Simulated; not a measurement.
Geometry optimisation: input, command and trajectory.

```yaml
crystal:
  lattice:
    - [5.0636946928, 0.0, 0.0]
    - [-2.5318473464, 4.385288241, 0.0]
    - [0.0, 0.0, 7.9670838199]
  atoms:
    - { symbol: Co, position: [0.0, 0.5, 0.5] }
    - { symbol: Co, position: [0.0, 0.5, 0.0] }
    - { symbol: Co, position: [0.5, 0.5, 0.5] }
    - { symbol: Co, position: [0.5, 0.5, 0.0] }
    - { symbol: Co, position: [0.5, 0.0, 0.5] }
    - { symbol: Co, position: [0.5, 0.0, 0.0] }
    - { symbol: Si, position: [0.6666666667, 0.3333333333, 0.25] }
    - { symbol: Sn, position: [0.6666666667, 0.3333333333, 0.75] }
    - { symbol: Sn, position: [0.3333333333, 0.6666666667, 0.25] }
    - { symbol: Si, position: [0.3333333333, 0.6666666667, 0.75] }
    - { symbol: Sn, position: [0.0, 0.0, 0.5] }
    - { symbol: Si, position: [0.0, 0.0, 0.0] }
basis:
  ecutwfc: 420
kpoints:
  mp_grid: { grid: [12, 12, 6] }
hamiltonian:
  xc: pbe
scf:
  occupations: { method: gaussian, width: 0.1 }
output:
  forces: true
  stress: true
  eigenvalues: true
relax:
  adjacent_minimum: "off"
  f_tol: 0.015
  max_steps: 60
  cell: { stress_tol: 0.15 }
```

```bash
dft run input.yaml --threads 2 --pin off --max-ram 5120MiB --backend cpu --events-out ev --progress --plain --runs-dir out
```

These are results of an electronic-structure code, DFT PBE, scalar-relativistic, plane waves, PAW, not measurements.

Of 5 frames 5 are shown, positions in Å and forces in eV/Å; the SCF threshold varies from step to step. Steps run on the plane waves of an earlier cell, with a Pulay correction in the pressure. The basis is chosen afresh for the last frame, the zero of the energies, and at times for earlier ones too; energy and pressure step there, also at an unchanged geometry. Spin polarisation was left out; whether the Co atoms would carry moments isn't shown by this run.

```xyz
12
Lattice="5.0637 0.0000 0.0000 -2.5318 4.3853 0.0000 0.0000 0.0000 7.9671" Properties=species:S:1:pos:R:3:forces:R:3 pbc="T T T" step=1 free_energy_over_end_meV_per_atom=1.95 pressure_GPa=2.30
Co   -1.2659    2.1926    3.9835    0.0000    0.0000    0.0000
Co   -1.2659    2.1926    0.0000    0.0000    0.0000    0.0000
Co    1.2659    2.1926    3.9835    0.0000    0.0000    0.0000
Co    1.2659    2.1926    0.0000    0.0000    0.0000    0.0000
Co    2.5318    0.0000    3.9835    0.0000    0.0000    0.0000
Co    2.5318    0.0000    0.0000    0.0000    0.0000    0.0000
Si    2.5318    1.4618    1.9918    0.0000    0.0000    0.0710
Sn    2.5318    1.4618    5.9753    0.0000    0.0000    0.0395
Sn    0.0000    2.9235    1.9918    0.0000    0.0000   -0.0395
Si    0.0000    2.9235    5.9753    0.0000    0.0000   -0.0710
Sn    0.0000    0.0000    3.9835    0.0000    0.0000    0.0000
Si    0.0000    0.0000    0.0000    0.0000    0.0000    0.0000
12
Lattice="5.0754 0.0000 0.0000 -2.5377 4.3955 0.0000 0.0000 0.0000 8.0236" Properties=species:S:1:pos:R:3:forces:R:3 pbc="T T T" step=2 free_energy_over_end_meV_per_atom=0.25 pressure_GPa=0.43
Co   -1.2689    2.1977    4.0118    0.0000    0.0000    0.0000
Co   -1.2689    2.1977    0.0000    0.0000    0.0000    0.0000
Co    1.2689    2.1977    4.0118    0.0000    0.0000    0.0000
Co    1.2689    2.1977    0.0000    0.0000    0.0000    0.0000
Co    2.5377    0.0000    4.0118    0.0000    0.0000    0.0000
Co    2.5377    0.0000    0.0000    0.0000    0.0000    0.0000
Si    2.5377    1.4652    2.0084    0.0000    0.0000    0.0505
Sn    2.5377    1.4652    6.0191    0.0000    0.0000    0.0015
Sn    0.0000    2.9303    2.0045    0.0000    0.0000   -0.0015
Si    0.0000    2.9303    6.0151    0.0000    0.0000   -0.0505
Sn    0.0000    0.0000    4.0118    0.0000    0.0000    0.0000
Si    0.0000    0.0000    0.0000    0.0000    0.0000    0.0000
12
Lattice="5.0767 0.0000 0.0000 -2.5383 4.3965 0.0000 0.0000 0.0000 8.0424" Properties=species:S:1:pos:R:3:forces:R:3 pbc="T T T" step=3 free_energy_over_end_meV_per_atom=0.16 pressure_GPa=0.00
Co   -1.2692    2.1983    4.0212    0.0000    0.0000    0.0000
Co   -1.2692    2.1983    0.0000    0.0000    0.0000    0.0000
Co    1.2692    2.1983    4.0212    0.0000    0.0000    0.0000
Co    1.2692    2.1983    0.0000    0.0000    0.0000    0.0000
Co    2.5383    0.0000    4.0212    0.0000    0.0000    0.0000
Co    2.5383    0.0000    0.0000    0.0000    0.0000    0.0000
Si    2.5383    1.4655    2.0161    0.0000    0.0000    0.0257
Sn    2.5383    1.4655    6.0332    0.0000    0.0000    0.0053
Sn    0.0000    2.9310    2.0092    0.0000    0.0000   -0.0053
Si    0.0000    2.9310    6.0263    0.0000    0.0000   -0.0257
Sn    0.0000    0.0000    4.0212    0.0000    0.0000    0.0000
Si    0.0000    0.0000    0.0000    0.0000    0.0000    0.0000
12
Lattice="5.0765 0.0000 0.0000 -2.5382 4.3964 0.0000 0.0000 0.0000 8.0432" Properties=species:S:1:pos:R:3:forces:R:3 pbc="T T T" step=4 free_energy_over_end_meV_per_atom=0.16 pressure_GPa=0.00
Co   -1.2691    2.1982    4.0216    0.0000    0.0000    0.0000
Co   -1.2691    2.1982    0.0000    0.0000    0.0000    0.0000
Co    1.2691    2.1982    4.0216    0.0000    0.0000    0.0000
Co    1.2691    2.1982    0.0000    0.0000    0.0000    0.0000
Co    2.5382    0.0000    4.0216    0.0000    0.0000    0.0000
Co    2.5382    0.0000    0.0000    0.0000    0.0000    0.0000
Si    2.5382    1.4655    2.0193    0.0000    0.0000    0.0003
Sn    2.5382    1.4655    6.0342    0.0000    0.0000   -0.0008
Sn    0.0000    2.9309    2.0090    0.0000    0.0000    0.0008
Si    0.0000    2.9309    6.0239    0.0000    0.0000   -0.0003
Sn    0.0000    0.0000    4.0216    0.0000    0.0000    0.0000
Si    0.0000    0.0000    0.0000    0.0000    0.0000    0.0000
12
Lattice="5.0765 0.0000 0.0000 -2.5382 4.3964 0.0000 0.0000 0.0000 8.0432" Properties=species:S:1:pos:R:3:forces:R:3 pbc="T T T" step=5 free_energy_over_end_meV_per_atom=0.00 pressure_GPa=0.01
Co   -1.2691    2.1982    4.0216    0.0000    0.0000    0.0000
Co   -1.2691    2.1982    0.0000    0.0000    0.0000    0.0000
Co    1.2691    2.1982    4.0216    0.0000    0.0000    0.0000
Co    1.2691    2.1982    0.0000    0.0000    0.0000    0.0000
Co    2.5382    0.0000    4.0216    0.0000    0.0000    0.0000
Co    2.5382    0.0000    0.0000    0.0000    0.0000    0.0000
Si    2.5382    1.4655    2.0193    0.0000    0.0000    0.0002
Sn    2.5382    1.4655    6.0342    0.0000    0.0000   -0.0008
Sn    0.0000    2.9309    2.0090    0.0000    0.0000    0.0008
Si    0.0000    2.9309    6.0239    0.0000    0.0000   -0.0002
Sn    0.0000    0.0000    4.0216    0.0000    0.0000    0.0000
Si    0.0000    0.0000    0.0000    0.0000    0.0000    0.0000
```

It took 4.8 min on 2 threads of Arm Neoverse V1, with other jobs on the host, peak memory 1.4 GiB.